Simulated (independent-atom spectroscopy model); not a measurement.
NaH₃Se₂O₆: microprobe k-ratios

Material: NaH₃Se₂O₆, density 3.171 g/cm³ (from a DFT-relaxed cell). Simulated microprobe data: single-scattering Monte Carlo (8000 tracks, Dirac elastic cross sections, Joy-Luo stopping), k-ratios against notional pure-element standards, absorption on the way out, no fluorescence or Coster-Kronig feeding. H to Be give no line. Absorption of lines under 1 keV comes from tables that are poor there, so their k-ratios are uncertain by tens of per cent; lines near an edge of the matrix are ill-defined too.

Beam 25 keV at normal incidence, take-off angle 40°.

```
 line  mass share (%)  k-ratio  k / mass fraction  escaping fraction  mean depth (nm)
Na Kα             8.2   0.0346               0.42               0.26             1400
Se Lα            56.4    0.380               0.67               0.41             1400
 O Kα            34.3    0.107               0.31               0.11             1500
```

Run: 0.65 s of CPU time on 1 thread of Intel(R) Xeon(R) Processor @ 2.60GHz (shared host), peak memory 0.87 GiB. The time includes the standards where they had not yet been cached.
